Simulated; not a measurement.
EuCuAs:
```yaml
crystal:
  lattice:
    - [4.18596, 0.00000, 0.00000]
    - [-2.09298, 3.62515, 0.00000]
    - [0.00000, 0.00000, 8.31591]
  atoms:
    - { symbol: Eu, position: [0.00000, 0.00000, 0.50000] }
    - { symbol: Eu, position: [0.00000, 0.00000, 0.00000] }
    - { symbol: Cu, position: [0.66667, 0.33333, 0.25000] }
    - { symbol: Cu, position: [0.33333, 0.66667, 0.75000] }
    - { symbol: As, position: [0.33333, 0.66667, 0.25000] }
    - { symbol: As, position: [0.66667, 0.33333, 0.75000] }
```

Relaxed with r²SCAN. The run started spin-polarised and ended ferromagnetic.

Which orbitals make up the states near the Fermi level in plane-wave PAW r²SCAN?

Within 0.5 eV of the Fermi level: Eu 4f 90 %, Eu 5d 6 %. Projections are on Löwdin-orthogonalised atomic valence shells; empty p or d shells of many metals are not among them.

Tabulate the density of states.

States/eV per cell of 6 atoms, in 0.25 eV bins, energy from the Fermi level.

| E (eV) | total | Cu 3d | Eu 4f | Eu 5d |
|---|---|---|---|---|
| -7.85 | 0.00 | 0.00 | 0.00 | 0.00 |
| -7.60 | 0.00 | 0.00 | 0.00 | 0.00 |
| -7.35 | 0.00 | 0.00 | 0.00 | 0.00 |
| -7.10 | 0.00 | 0.00 | 0.00 | 0.00 |
| -6.85 | 0.00 | 0.00 | 0.00 | 0.00 |
| -6.60 | 0.00 | 0.00 | 0.00 | 0.00 |
| -6.35 | 0.00 | 0.00 | 0.00 | 0.00 |
| -6.10 | 0.34 | 0.02 | 0.00 | 0.08 |
| -5.85 | 1.34 | 0.09 | 0.00 | 0.27 |
| -5.60 | 3.35 | 0.33 | 0.02 | 0.55 |
| -5.35 | 4.21 | 0.63 | 0.02 | 0.51 |
| -5.10 | 3.29 | 0.87 | 0.02 | 0.26 |
| -4.85 | 2.47 | 1.03 | 0.01 | 0.17 |
| -4.60 | 2.36 | 1.34 | 0.01 | 0.15 |
| -4.35 | 6.96 | 3.84 | 0.04 | 0.49 |
| -4.10 | 11.30 | 6.62 | 0.05 | 0.76 |
| -3.85 | 11.26 | 7.50 | 0.04 | 0.43 |
| -3.60 | 3.15 | 2.73 | 0.01 | 0.10 |
| -3.35 | 35.16 | 32.94 | 0.11 | 0.98 |
| -3.10 | 5.78 | 4.70 | 0.03 | 0.30 |
| -2.85 | 4.87 | 3.25 | 0.03 | 0.39 |
| -2.60 | 4.81 | 2.49 | 0.05 | 0.54 |
| -2.35 | 4.64 | 1.93 | 0.08 | 0.57 |
| -2.10 | 4.41 | 1.48 | 0.13 | 0.55 |
| -1.85 | 7.84 | 2.36 | 0.26 | 1.18 |
| -1.60 | 5.80 | 1.65 | 0.14 | 0.85 |
| -1.35 | 1.63 | 0.47 | 0.12 | 0.24 |
| -1.10 | 1.39 | 0.37 | 0.15 | 0.22 |
| -0.85 | 1.09 | 0.26 | 0.19 | 0.17 |
| -0.60 | 0.38 | 0.10 | 0.02 | 0.06 |
| -0.35 | 45.80 | 0.31 | 43.84 | 1.00 |
| -0.10 | 10.45 | 0.10 | 9.52 | 0.41 |
| 0.15 | 1.75 | 0.07 | 0.45 | 0.93 |
| 0.40 | 2.12 | 0.08 | 0.28 | 1.40 |
| 0.65 | 2.73 | 0.12 | 0.14 | 1.94 |
| 0.90 | 3.06 | 0.10 | 0.09 | 2.24 |
| 1.15 | 2.55 | 0.10 | 0.07 | 1.86 |
| 1.40 | 1.79 | 0.07 | 0.04 | 1.21 |
| 1.65 | 1.50 | 0.06 | 0.04 | 0.87 |
| 1.90 | 1.97 | 0.08 | 0.05 | 1.04 |
| 2.15 | 2.52 | 0.10 | 0.06 | 1.24 |
| 2.40 | 3.72 | 0.14 | 0.11 | 1.71 |
| 2.65 | 4.46 | 0.14 | 0.15 | 2.11 |
| 2.90 | 3.73 | 0.10 | 0.14 | 1.80 |
| 3.15 | 3.33 | 0.08 | 0.15 | 1.71 |
| 3.40 | 3.22 | 0.06 | 0.12 | 1.84 |
| 3.65 | 4.30 | 0.06 | 0.15 | 2.52 |
| 3.90 | 4.04 | 0.05 | 0.17 | 2.46 |
| 4.15 | 4.53 | 0.05 | 0.27 | 2.65 |
| 4.40 | 5.67 | 0.06 | 0.38 | 3.45 |
| 4.65 | 6.45 | 0.06 | 0.59 | 3.86 |

Space group P6_3/mmc. The first step of the workflow began from a Materials Project structure, measured or hypothetical; the Crystallography Open Database copy checked does not list it. With Cu and As taken as one species the cell has the higher symmetry P6/mmm, so it may be an ordered model of a mixed-site phase. Its standing as an ambient phase is unchecked. The r²SCAN relaxation kept the symmetry of its start; its stability against distortions is not shown here. The final state is ferromagnetic, chosen from 2 collinear starts compared on coarse meshes (ties went to the first, and starts can fall back to one state), not a proven ground state. The 4f shell is in the valence, and the state reached may lie above the lowest one. Other orbital occupations within this spin state were not tried. No Hubbard U is applied. Scalar-relativistic: spin–orbit coupling is off unless named, which matters more the heavier the elements.

Potentials: the later of the program's two PAW sets.
